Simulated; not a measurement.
Relaxed-ion elastic tensor of ZrO2 in space group Pbca (No. 61; Zr on 8c, O on 8c, O on 8c) in GPa (Voigt order), PBEsol (plane waves, PAW); density 6.12 g/cm³, 11.14 Å³ per atom.

|  | 1 | 2 | 3 | 4 | 5 | 6 |
|---|---|---|---|---|---|---|
| 1 | 357 | 129 | 134 | 0.0 | 0.0 | 0.0 |
| 2 | 129 | 351 | 169 | 0.0 | 0.0 | 0.0 |
| 3 | 134 | 169 | 422 | 0.0 | 0.0 | 0.0 |
| 4 | 0.0 | 0.0 | 0.0 | 125 | 0.0 | 0.0 |
| 5 | 0.0 | 0.0 | 0.0 | 0.0 | 96.7 | 0.0 |
| 6 | 0.0 | 0.0 | 0.0 | 0.0 | 0.0 | 89.0 |

### Question
Is the crystal mechanically stable?

### Answer
Yes: the smallest eigenvalue of C is 89.0 GPa.

### Question
Work out the Voigt, Reuss and Hill averages.

### Answer
K_V = 221, K_R = 219, K_H = 220; G_V = 109, G_R = 106, G_H = 108 GPa.

### Question
Give Young's modulus, Poisson's ratio, Pugh's ratio and the universal anisotropy index.

### Answer
E = 9KG/(3K + G) = 277 GPa; ν = 0.29; K/G = 2.05 (ductile by the Pugh limit of 1.75); A_U = 5G_V/G_R + K_V/K_R − 6 = 0.12.

### Question
Estimate the sound speeds and the Debye temperature.

### Answer
v_l = √((K + 4G/3)/ρ) = 7700 m/s, v_t = √(G/ρ) = 4190 m/s, mean 4670 m/s; Θ = (h/k)(3n/4πV)^(1/3) v_m = 623 K.

### Question
How much does each axis shrink under pressure?

### Answer
Linear compressibilities β_i = Σ_j S_ij (j = 1 to 3): x 1.8, y 1.6, z 1.1 per TPa.

The workflow started from a Materials Project entry (that database holds measured and hypothetical structures alike); the Crystallography Open Database copy checked does not list it. It is not the phase usual at ambient conditions (space group No. 14). The cell was relaxed with PBEsol under the symmetry of its start; its stability against distortions is not shown here. The run is not spin-polarised.

Potentials: the earlier of the program's two PAW sets. The files were generated under PBE; for other functionals the program regenerates the frozen cores, and for LDA and PBEsol the local potential too.
